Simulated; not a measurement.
Crystals of one structure type (wurtzite) and one family of elements, relaxed and computed with LDA (plane waves, PAW).

| crystal | V (Å³/atom) | highest Γ mode, no LO–TO term (cm⁻¹) |
|---|---|---|
| BN | 5.76 | 1135 |
| BP | 11.32 | 817 |
| BAs | 13.23 | 714 |
| AlP | 20.05 | 439 |
| GaAs | 21.97 | 270 |
| AlAs | 22.29 | ? |
| InP | 24.71 | 334 |

**Question.** Fit a straight line to ln ω against ln V and predict the withheld value.

**Answer.** Least squares on the 6 shown rows: ln ω = -0.96 × ln V + (8.870), with a scatter of 18 %. For AlAs this gives 361. The run itself gave 364, within the scatter.

Not the usual ambient phase: BN, wurtzite; BP, wurtzite; BAs, wurtzite; AlP, wurtzite; GaAs, wurtzite; AlAs, wurtzite; InP, wurtzite. All cells were relaxed under the symmetry of their starts (and spin orders); stability against distortions was not tested throughout. Scalar-relativistic: spin–orbit coupling is off unless named, which matters more the heavier the elements.

Potentials: the later of the program's two PAW sets.
